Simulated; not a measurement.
**InRh2: balancing the decomposition**

Theory: DFT PBE, scalar-relativistic, plane waves, PAW. All cells share a 420 eV cutoff and Γ-centred k meshes spaced at most about 0.3 Å⁻¹ (about 0.25 or finer for metals, 2π included). No spin polarisation.

Energies over the elements count from the elements' standard structures at the same level, with no fitted energy shifts.

These are static total energies at zero pressure.

A trial structure of InRh2 (reached from: Sn2Pt type (Fm-3m); relaxed: space group Fm-3m (No. 225), a = 6.118 Å) has a formation energy of 0.324 eV/atom. At its composition the lowest mixture among the elements and 3 reference phases computed alike (others may be missing) consists of these:

```json
{"phase": "Rh (solid)", "source": "element", "ΔE_f (eV/atom)": "-0.001"}
{"phase": "InRh (Pm-3m)", "source": "COD", "ΔE_f (eV/atom)": "-0.395"}
```

The lowest database cell of Rh (-0.001) lies slightly below the reference, hence the non-zero entry.

Q: Write the balanced decomposition and find its energy per atom, per formula unit and per mole of formula units.

A: Balancing In and Rh gives InRh2 → Rh + InRh. The left side holds 3 atoms, and the products take 1/3 (Rh) and 2/3 (InRh) of them. The mixture therefore lies at 1/3 × (-0.001) + 2/3 × (-0.395) = -0.264 eV/atom. The reaction energy is -0.264 − (0.324) = -0.588 eV/atom. Times 3 atoms that is -1.764 eV per InRh2, and times 96.485 it is -170 kJ per mole of InRh2. Decomposition is downhill, so the trial structure is unstable against this mixture.
